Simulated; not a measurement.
NiBi3:
```yaml
crystal:
  lattice:
    - [4.64923, 0.00000, 0.00000]
    - [0.00000, 4.64923, 0.00000]
    - [0.00000, 0.00000, 4.64923]
  atoms:
    - { symbol: Bi, position: [0.00000, 0.50000, 0.50000] }
    - { symbol: Bi, position: [0.50000, 0.50000, 0.00000] }
    - { symbol: Bi, position: [0.50000, 0.00000, 0.50000] }
    - { symbol: Ni, position: [0.00000, 0.00000, 0.00000] }
```

Relaxed with PBEsol. Special points in fractions of this cell's reciprocal vectors: Γ (0.000, 0.000, 0.000); X (0.000, 0.500, 0.000); M (0.500, 0.500, 0.000); R (0.500, 0.500, 0.500).

Task: List the band energies nearest the Fermi level at these points for DFT-PBEsol with PAW potentials.

Result: In eV from the Fermi level; about four levels below and three above (degenerate sets whole), none deeper than 8.9 eV; points with the same levels are listed once.

```tsv
k	below	above
Γ	-1.02 -1.02 -1.02 -0.96 -0.96 -0.66	1.16 1.16 1.16
X	-0.89 -0.59 -0.59 -0.55	0.71 3.29 3.29
M	-1.05 -1.05 -0.96 -0.95 -0.84	0.54 0.54 2.48
R	-0.89 -0.89 -0.83 -0.83 -0.83	4.62 4.62 5.25 5.25 5.25
```

Space group Pm-3m (Cu3Au type). The cell is a constructed one: a structure type filled with these elements; neither database checked (COD, Materials Project) lists it. Whether it is the stable phase at ambient conditions was not checked. The PBEsol relaxation kept the symmetry of its start. At this level the phase is dynamically unstable (imaginary phonons). The workflow began spin-polarised and lost its moments. Spin–orbit coupling is left out wherever it is not named.

Potentials: the earlier of the program's two PAW sets. The files were generated under PBE; for other functionals the program regenerates the frozen cores, and for LDA and PBEsol the local potential too.
